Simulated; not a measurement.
**Is this YIn5Te stable against decomposition?**

These are results of DFT PBE, scalar-relativistic, plane waves, PAW, not measurements. All cells share a 420 eV cutoff and Γ-centred k meshes spaced at most about 0.3 Å⁻¹ (about 0.25 or finer for metals, 2π included). No spin polarisation.

Energies over the elements count from the elements' standard structures at the same level, with no fitted energy shifts.

All energies are static (0 K, no zero-point motion). These runs have no spin–orbit coupling, which can matter for Te. The reference form of Te is held partly by dispersion forces, which this level lacks.

The competitors are the elements and 15 reference phases of this chemical system (from databases or known types, among them In2Te3, In2Te5, In3Te4, In4Te3, In7Te10, InTe, Y2In, Y2Te3), relaxed at the same level; other known phases may be missing.

The candidate was reached from: TiGa5Co type (P4/mmm).

```
Y In Te
1.0
     4.47085    0.00000    0.00000
     0.00000    4.47085    0.00000
     0.00000    0.00000   10.00109
Y In Te
1 5 1
Direct
  0.00000 0.00000 0.00000
  0.00000 0.50000 0.25734
  0.00000 0.50000 0.74266
  0.50000 0.00000 0.25734
  0.50000 0.00000 0.74266
  0.50000 0.50000 0.00000
  0.00000 0.00000 0.50000
```

Question: Is it stable, and against what?

Answer: Not stable. Its formation energy is -0.167 eV/atom. The lowest competing mixture at this composition is this:

```
phase      space group             source  share of atoms  ΔE_f (eV/atom)
   In                -            element          0.5714         -0.0017
 YIn3  Pm-3m (No. 221)                COD          0.1905          -0.435
Y2Te3    Fddd (No. 70)  Materials Project          0.2381          -1.449
```

The lowest database cell of In (-0.0017) lies slightly below the reference, hence the non-zero entry.

The mixture lies at -0.429 eV/atom, and the candidate lies 0.26 eV/atom above it. The candidate matches no cell in the subsets of the Crystallography Open Database and the Materials Project at hand. The margin is far too high for a likely synthesis.
